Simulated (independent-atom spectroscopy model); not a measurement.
Calculated thin-foil intensities (RBEB ionisation, xraylib yields and rates) for an ideal detector. Only a fixed set of main lines is modelled (Kα, Kβ; from Sc Lℓ, Lη, Lα, Lβ1-4,6,15, Lγ1-3; from Gd Mα and Mβ, which are rough), and Siegbahn partners within 80 eV are merged at their weighted mean. Lines under 0.5 % are left out. Conditions: 120 keV beam, spectrum up to 20 keV.

Q: Which composition gives this spectrum?

| energy (keV) | relative intensity |
| --- | --- |
| 0.500 | 8.2 |
| 0.510 | 2.4 |
| 0.525 | 100.0 |
| 0.572 | 51.6 |
| 0.581 | 16.2 |
| 0.615 | 0.96 |
| 0.652 | 3.6 |
| 0.705 | 9.0 |
| 0.718 | 2.6 |
| 0.792 | 0.51 |
| 1.254 | 27.6 |
| 5.412 | 93.9 |
| 5.947 | 12.1 |
| 6.400 | 11.3 |
| 7.058 | 1.5 |

In this model the signal per atom, relative to the largest, is 1.00 for the peak at 5.412, 0.533 for the peak at 0.525, 0.965 for the peak at 6.400, 0.784 for the peak at 1.254.

A. MgCr₈Fe₃O₁₆
B. MgCr₄FeO₈
C. Mg₃Cr₈FeO₁₆
D. MgCrFeO₄

A: C. Assignments: 0.500 Cr Lℓ, 0.510 Cr Lη, 0.525 O Kα1,2, 0.572 Cr Lα1,2, 0.581 Cr Lβ1, 0.615 Fe Lℓ, 0.652 Cr Lβ3,4, 0.705 Fe Lα1,2, 0.718 Fe Lβ1, 0.792 Fe Lβ3,4, 1.254 Mg Kα1,2, 5.412 Cr Kα1,2, 5.947 Cr Kβ1,3, 6.400 Fe Kα1,2, 7.058 Fe Kβ1,3. Intensity over signal per atom gives Cr 93.9/1.00 ≈ 94, O 100.0/0.533 ≈ 190, Fe 11.3/0.965 ≈ 12, Mg 27.6/0.784 ≈ 35, in the ratio 8 : 16 : 1 : 3.
